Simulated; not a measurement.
Crystals of one structure type (bcc (W type)) and one family of elements, relaxed and computed with an electronic-structure code at the r²SCAN level (PAW).

| crystal | K_Hill (GPa) | G_Hill (GPa) |
|---|---|---|
| Cs | 1.8 | 0.7 |
| Rb | 2.6 | 0.9 |
| K | 3.5 | ? |
| Na | 7.7 | 2.9 |

Task: Fit a straight line to ln G against ln K and predict the withheld value.

Result: Least squares on the 3 shown rows: ln G = 1.00 × ln K + (-0.994), with a scatter of 5 %. For K this gives 1.3. The run itself gave 1.2. The two differ by one step of the last digit shown, so with moduli this small and rounded, and only three rows in the fit, this is no sign that potassium departs from the line.

All cells were relaxed under the symmetry of their starts (and spin orders); stability against distortions was not tested throughout. Spin–orbit coupling is left out wherever it is not named.

Potentials: the later of the program's two PAW sets.
